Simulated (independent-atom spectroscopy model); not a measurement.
## Electron backscattering and penetration of TbZnSn₂

Material: TbZnSn₂, density 8.096 g/cm³ (from a DFT-relaxed cell). Monte Carlo simulation with 6000 electron tracks, free-atom Dirac elastic cross sections and the Joy-Luo stopping power; no straggling, secondaries or channelling.

Beam tilt 70° from the normal.

```
beam (keV)  backscatter coefficient  mean exit energy / beam energy  depth holding 99 % of tracks (nm)  median deposition depth (nm)  radius holding 90 % of exits (nm)
         7                     0.64                            0.82                                200                            47                                110
        15                     0.65                            0.84                                650                           160                                370
        20                     0.66                            0.84                               1100                           260                                580
```

Run: 0.89 s of CPU time on 1 thread of Intel(R) Xeon(R) Processor @ 2.60GHz (shared host), peak memory 0.87 GiB.
